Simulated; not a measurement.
AlAs: computed property card

AlAs:
```
CELL_PARAMETERS angstrom
      4.00387     0.00000     0.00000
     -2.00194     3.46746     0.00000
      0.00000     0.00000     6.57922
ATOMIC_POSITIONS crystal
  Al 0.33333 0.66667 0.00073
  Al 0.66667 0.33333 0.50073
  As 0.33333 0.66667 0.37527
  As 0.66667 0.33333 0.87527
```

Space group P6_3mc (No. 186), wurtzite; conventional cell a = b = 4.0039 Å, c = 6.5792 Å, α = β = 90.00°, γ = 120.00°.

Method: PBEsol (plane waves, PAW). The cell and atoms are relaxed at this level. Other levels are named where they apply.

**Cell and energy**

Volume per atom: 22.84 Å³
Density: 3.71 g/cm³
Formation energy from the elements (no fitted shifts): -0.43 eV/atom

**Electronic structure**

- Band gap = 1.62 eV (indirect)
- Valence-band maximum = at Γ
- Conduction-band minimum = on the L–M line, 26 % of the way from L (6 equivalent valleys)
- Smallest direct gap on the standard path = 1.72 eV
- Electron effective mass = 0.19, 0.22, 3.1 mₑ (principal values)
- Hole effective mass, band 1 of 2 at the edge = 1.4 along x, 1.1 along z (mₑ)
- Hole effective mass, band 2 of 2 at the edge = 0.11 along x, 1.1 along z (mₑ)
- HSE06 gap on the PBEsol cell = 2.40 eV
- Gap with spin–orbit coupling = 1.52 eV

**Mechanics**

Bulk modulus (Birch–Murnaghan fit): 72.0 GPa
Pressure derivative B′: 4.3
Elastic constants (relaxed ions, GPa): C11 = 128, C12 = 50.4, C13 = 36.3, C33 = 147, C44 = 31.0
Mechanical stability: stable (all eigenvalues of C positive)
Hill bulk and shear moduli: 72.2 and 38.1 GPa
Young's modulus: 97.2 GPa
Poisson's ratio: 0.28
Debye temperature from the elastic constants: 375 K
Piezoelectric stress constants (proper, relaxed ions, C/m²): e15 = e24 = -0.02, e31 = e32 = -0.04, e33 = 0.02

**Dielectric response**

- Electronic dielectric constant ε∞ (DFPT): 9.36 (xx = yy), 10.2 (zz)
- Born charges (a third of the trace): Al +2.16, As -2.16 e

**Charges**

- Bader charges = Al +1.96, As -1.96 e

The workflow started from a Materials Project entry (that database holds measured and hypothetical structures alike); the Crystallography Open Database copy checked does not list it. It is not the phase usual at ambient conditions (space group No. 216). Symmetry was held in the PBEsol relaxation; whether a distortion lowers the energy is not shown. Signs of piezoelectric constants follow the polarity of the cell as given. The references are the lowest solids computed at this level, not always the standard phases. Spin–orbit coupling is left out wherever it is not named.

Potentials: the later of the program's two PAW sets.
